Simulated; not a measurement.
# PbO-type CmC

Method: PBE, scalar-relativistic; collinear spin; PAW, 420 eV, 6×3×7 k-mesh, Gaussian smearing of 0.05 eV; PAW files: the program's generated set soft_2.

```
CELL_PARAMETERS angstrom
4.28736 0.00000 0.00000
0.00000 8.57471 0.00000
0.00000 0.00000 3.53101
ATOMIC_POSITIONS crystal
Cm 0.50000 0.00000 0.29101
Cm 0.00000 0.25000 0.70899
C 0.00000 0.00000 0.00000
C 0.50000 0.25000 0.00000
Cm 0.50000 0.50000 0.29101
Cm 0.00000 0.75000 0.70899
C 0.00000 0.50000 0.00000
C 0.50000 0.75000 0.00000
```

The structure was built from a prototype; whether the compound forms in it isn't claimed.

Starting moments: Cm 6.5 μB on each such atom, all parallel.

The run ends ferromagnetic, with site spin moments Cm 5.93; C -0.41 μB.

The cell above (space group P4/nmm at a tolerance of 0.05 Å) comes from a relaxation within its symmetry on a finer mesh. All atoms were then moved at random (spread 0.15 Å) and the cell was relaxed without symmetry at fixed volume.

What does it relax into?

It doesn't stay. The energy falls by 105.1 meV/atom and the symmetry goes from P4/nmm to Pmmn (No. 59, tolerance 0.05 Å). It stays metallic. At this fixed volume the new structure stands at 1.6 GPa, so it isn't at equilibrium, and relaxing the volume would lower it further.

The relaxed cell:

```cif
data_structure
_symmetry_space_group_name_H-M 'P 1'
_symmetry_Int_Tables_number 1
_cell_length_a 4.8457
_cell_length_b 7.3639
_cell_length_c 3.6378
_cell_angle_alpha 90.000
_cell_angle_beta 90.001
_cell_angle_gamma 90.000
_cell_volume 129.81
loop_
_atom_site_label
_atom_site_type_symbol
_atom_site_fract_x
_atom_site_fract_y
_atom_site_fract_z
_atom_site_occupancy
Cm1 Cm 0.50831 0.00203 0.26942 1
Cm2 Cm 0.00831 0.25203 0.73138 1
C1 C 0.00831 0.00203 0.19134 1
C2 C 0.50831 0.25203 0.80948 1
Cm3 Cm 0.50831 0.50203 0.26943 1
Cm4 Cm 0.00831 0.75204 0.73139 1
C3 C 0.00831 0.50203 0.19132 1
C4 C 0.50831 0.75203 0.80953 1
```

Conventional cell at that tolerance: a = 3.68 Å, b = 4.85 Å, c = 3.64 Å, α = 90.00°, β = 90.00°, γ = 90.00°.

Without a U the 5f levels of Cm lie too near the Fermi level, so their share of the states there, and what hangs on it, is overstated. Spin–orbit coupling, which matters for such heavy elements, is left out. Site moments are of spin, integrated over atomic spheres. No antiparallel order was tried. The k-mesh is coarse, so small energy differences aren't converged.

The open shells may stand above their lowest state.

Wall times with 8 atoms in the input, where recorded: PBE single point, 27 s; PBE fixed-volume relaxation, 19 min. They ran on 2 threads of Arm Neoverse V2. Launch command: `dft run input.yaml --threads 2 --pin off --max-ram 3072MiB --backend cpu --events-out ev --progress --plain --runs-dir out`. This isn't a like-for-like benchmark. The hosts were shared, so the times are rough. The program was a development build.
